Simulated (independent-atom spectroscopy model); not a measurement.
Model calculation of the specular X-ray reflectivity by Parratt recursion with Névot-Croce roughness and Henke factors; no beam divergence or background; θ is the grazing angle of incidence, not 2θ. Photon energy 6930.3 eV (λ = 1.7890 Å).

**Question.** A film of GaAs lies on Al₂O₃ (density 3.95 g/cm³, roughness 0.26 nm). What thickness, density and surface roughness give this curve?

(θ (°), log₁₀ R): (0.100, -0.01), (0.150, -0.02), (0.200, -0.02), (0.250, -0.03), (0.300, -0.05), (0.350, -0.20), (0.400, -0.94), (0.450, -1.24), (0.500, -1.49), (0.550, -1.94), (0.600, -2.00), (0.650, -2.10), (0.700, -2.43), (0.750, -2.64), (0.800, -2.60), (0.850, -2.75), (0.900, -3.07), (0.950, -3.17), (1.000, -3.11), (1.050, -3.26), (1.100, -3.59), (1.150, -3.65), (1.200, -3.57), (1.250, -3.71), (1.300, -4.05), (1.350, -4.12), (1.400, -3.99), (1.450, -4.11), (1.500, -4.48), (1.550, -4.58), (1.600, -4.40), (1.650, -4.48), (1.700, -4.88), (1.750, -5.07), (1.800, -4.81), (1.850, -4.84), (1.900, -5.25), (1.950, -5.61), (2.000, -5.23), (2.050, -5.19), (2.100, -5.58), (2.150, -6.21), (2.200, -5.67), (2.250, -5.54), (2.300, -5.88), (2.350, -6.91), (2.400, -6.15), (2.450, -5.88), (2.500, -6.14), (2.550, -7.40)

**Answer.** The curve was made with thickness 24.3 nm, density 5.17 g/cm³ and roughness 0.68 nm. In a fit the fringe spacing fixes the thickness, the fringe contrast, and the critical angle where the film's is the higher one, the density, and the decay at high angle the roughness. Three successive clear minima on this grid, from 1.95° to 2.35°, give λ/(2Δsin θ) ≈ 26 nm without a refraction correction.
